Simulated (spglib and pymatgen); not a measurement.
## ZrAl3 in Pm-3m

Space group Pm-3m (No. 221); a = b = c = 4.0820 Å, α = β = γ = 90.00°

```json
[
 {"atom": "Zr", "site": "1a", "symmetry": "m-3m", "x": "0.0000", "y": "0.0000", "z": "0.0000"},
 {"atom": "Al", "site": "3c", "symmetry": "4/mm.m", "x": "0.0000", "y": "0.5000", "z": "0.5000"}
]
```

All Zr atoms are moved by 0.15 Å along [001], the rest is kept.

Problem. Give the symmetry of the changed crystal and its independent sites.

Solution. Tetragonal, point group 4mm (order 8, from 48), Pearson symbol tP4. (No energy is implied.) Sites in one of the equivalent settings:

Space group P4mm (No. 99); a = b = c = 4.082 Å, α = β = γ = 90.00°

| atom | site | symmetry | x | y | z |
|---|---|---|---|---|---|
| Zr | 1a | 4mm | 0.0000 | 0.0000 | 0.0367 |
| Al | 2c | 2mm. | 0.0000 | 0.5000 | 0.5000 |
| Al | 1b | 4mm | 0.5000 | 0.5000 | 0.0000 |

Structure: Materials Project mp-569775, relaxed with DFT. (spglib and pymatgen; tolerance 0.01 Å.)
